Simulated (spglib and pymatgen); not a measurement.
**WO3: one structure**

An unreduced description of a crystal follows.

```
WO3
1.0
    7.39409     0.00000     7.73014
   -7.54845     0.00000     0.00000
    7.39409    -7.38448     7.73014
O W
24 8
Cartesian
  6.16068  -5.52773   8.58795
  7.76128  -7.10284  12.20025
  3.94260  -3.97920   8.30271
  5.54321  -5.55431  11.91501
  9.56256  -3.97182  10.29941
  2.21851  -0.27958   6.33848
  9.85210  -5.54545  12.47003
  2.38083  -1.84435   8.60496
 13.39330  -7.12351  14.15984
  5.78185  -3.43127  10.20819
  7.71829  -3.43349   8.34291
 -1.47206  -0.26628   2.56463
  1.92896  -1.85321   4.16786
  9.68978  -7.11022  10.20355
  4.06278  -7.12573   8.29498
  4.13996  -0.26407   4.42991
  5.85903  -3.95852   6.34312
  5.62039  -1.83549   8.04994
  4.01978  -3.41060   4.43764
 -1.31059  -1.86207   4.72288
  1.85178  -5.53659   8.03293
  0.24702  -3.95631   4.47784
  0.44437  -0.28696   0.60504
  2.09129  -3.41798   6.43434
  1.95223  -3.64099   8.55935
  2.28038  -7.33323   8.07854
 -1.40567  -0.01152   4.68346
  2.02941  -3.74881   4.69428
 -1.75581  -3.70376   4.22429
  6.06560  -7.37828   8.54853
  5.71546  -3.68604   8.08936
  2.35756  -0.05657   4.21347
```

**Question.** Reduce this cell to its standard setting and name the space group.

**Answer.** Monoclinic, point group 2/m, Pearson symbol mP32; the primitive cell holds 32 atoms. Sites, in one of the equivalent choices of origin:

Space group P2₁/c (No. 14); a = 7.5485 Å, b = 7.3845 Å, c = 7.7317 Å, α = γ = 90.00°, β = 91.14°

| atom | site | symmetry | x | y | z |
|---|---|---|---|---|---|
| W | 4e | 1 | 0.4762 | 0.2488 | 0.2203 |
| W | 4e | 1 | 0.0211 | 0.7427 | 0.2189 |
| O | 4e | 1 | 0.9917 | 0.2125 | 0.0062 |
| O | 4e | 1 | 0.4906 | 0.2143 | 0.4944 |
| O | 4e | 1 | 0.0358 | 0.9994 | 0.2870 |
| O | 4e | 1 | 0.5365 | 0.4982 | 0.2848 |
| O | 4e | 1 | 0.7422 | 0.2146 | 0.2531 |
| O | 4e | 1 | 0.2419 | 0.2885 | 0.2479 |

Coordinates from mp-825726 of the Materials Project (computed, not measured). By spglib and pymatgen, symprec 0.01 Å.
